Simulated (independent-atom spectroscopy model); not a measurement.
**Electron backscattering and penetration of Zr₂TlC**

Material: Zr₂TlC, density 8.927 g/cm³ (from a DFT-relaxed cell). Monte Carlo simulation with 6000 electron tracks, free-atom Dirac elastic cross sections and the Joy-Luo stopping power; no straggling, secondaries or channelling.

Beam tilt 0° from the normal.

```
beam (keV)  backscatter coefficient  mean exit energy / beam energy  depth holding 99 % of tracks (nm)  median deposition depth (nm)  radius holding 90 % of exits (nm)
         3                     0.39                            0.73                                 65                            19                                 29
         7                     0.40                            0.74                                220                            63                                110
        25                     0.41                            0.75                               1600                           460                                820
```

Run: 1.4 s of CPU time on 1 thread of Intel(R) Xeon(R) Processor @ 2.60GHz (shared host), peak memory 0.87 GiB.
